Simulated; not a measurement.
**Ta₃Os: distorted cells**

Computed with DFT PBEsol, scalar-relativistic, plane waves, PAW.

Plane waves to 420 eV, a k mesh through Γ of 12×12×12 on the computed 4-atom cell and Gaussian smearing (0.10 eV); no spin polarisation.

Reference cell:

```xyz
4
Lattice="0.0000 3.2228 3.2228 3.2228 0.0000 3.2228 3.2228 3.2228 0.0000" Properties=species:S:1:pos:R:3 pbc="T T T"
Ta    1.6114    1.6114    1.6114
Ta    4.8342    4.8342    4.8342
Ta    3.2228    3.2228    3.2228
Os    0.0000    0.0000    0.0000
```

Each variant moves atoms of this cell by the vectors given, if any (Å), and then applies a symmetric strain (tensor components, Cartesian axes). The reference cell isn't relaxed at this level. Energies are per atom at zero smearing, counted from the lowest variant. Pressure is positive in compression.

1. strain (xx yy zz yz xz xy, %) -0.59 -0.59 -0.59 0.00 0.00 0.00
2. strain (xx yy zz yz xz xy, %) -0.11 -0.11 -0.11 0.00 0.00 0.00
3. strain (xx yy zz yz xz xy, %) -3.06 -3.06 -3.06 0.00 0.00 0.00

```
result  ΔE (meV/atom) P (GPa)
     A           76.7    22.51
     B            0.0    -0.47
     C            3.5    -4.15
```

Task: Which variant gave which result?

Result: A is 3, B is 1, C is 2. The pressure falls as the cell grows: from the smallest volume to the largest the variants are 3, 1, 2.

Spin–orbit coupling is left out, which can shift energies with elements as heavy as these.

Cost: 3 timed runs behind this (PBEsol single point; inputs of 4 atoms) needed 8.4 to 11 s of wall time each, on one thread (processor not recorded). Launch command: `dft run input.yaml --threads 1 --pin off --max-ram 1331MiB --backend cpu --events-out ev --progress --plain --runs-dir out`. The program was a development build.
